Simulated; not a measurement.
Li6MgBr8 in space group Fm-3m (No. 225; Li on 24d, Mg on 4a, Br on 8c, Br on 24e) at seven volumes, DFT-r²SCAN with PAW potentials, atoms relaxed at each in a fixed cubic cell. One row is withheld.

```tsv
V (Å³/atom)	P (GPa)	gap on the k-mesh (eV)
20.075	?	?
20.737	1.78	5.68
21.399	0.82	5.63
22.061	0.00	5.57
22.723	-0.68	5.51
23.384	-1.26	5.43
24.046	-1.74	5.36
```

### Question
Fit the shown pressures and predict the withheld one.

### Answer
Third-order Birch–Murnaghan: P = (3/2)B₀(x^(7/2) − x^(5/2))[1 + (3/4)(B′ − 4)(x − 1)] with x = (V₀/V)^(2/3). Least squares on the six rows gives V₀ = 22.063 Å³/atom, B₀ = 24.81 GPa, B′ = 4.74. At V = 20.075, x = 1.0650 and P = 2.93 GPa. The run itself gave 2.93 GPa.

### Question
Do the same for the gap.

### Answer
A parabola in y = ln(V/V₀) gives E_g = 5.57 + (-2.1)y + (-5)y² eV; at y = -0.0944 that is 5.72 eV. The run gave 5.71 eV.

The workflow started from a Materials Project entry (that database holds measured and hypothetical structures alike); the Crystallography Open Database copy checked does not list it. Whether it is the stable phase at ambient conditions was not checked. The cell was relaxed with r²SCAN under the symmetry of its start; its stability against distortions is not shown here. Scalar-relativistic: spin–orbit coupling is off unless named, which matters more the heavier the elements.

Potentials: the later of the program's two PAW sets.
